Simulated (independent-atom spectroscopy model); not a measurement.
# X-ray fluorescence of K₂LiPrCl₆

Material: K₂LiPrCl₆, density 2.436 g/cm³ (from a DFT-relaxed cell). Calculated with the Sherman equation for a thick sample under monochromatic light: primary fluorescence only, ideal detector. Only a fixed set of main lines is modelled (Kα, Kβ; from Sc Lℓ, Lη, Lα, Lβ1-4,6,15, Lγ1-3; from Gd Mα and Mβ, which are rough), and Siegbahn partners within 80 eV are merged at their weighted mean. Lines under 1 keV or 0.3 % are left out.

Conditions: 59.54 keV photons, incidence 45°, take-off 45° from the surface.

```
energy (keV)  assignment  relative intensity  depth (μm)
      35.550      Pr Kα2                53.8         410
      36.026      Pr Kα1               100.0         410
      40.653      Pr Kβ3                11.8         480
      40.748      Pr Kβ1                22.9         480
      41.767      Pr Kβ2                 7.8         490
```

The depth is the 1/e sampling depth of each line in this geometry.

No peak is listed for K, Li, Cl: its lines are not excited, lie outside the range or fall under the cut.
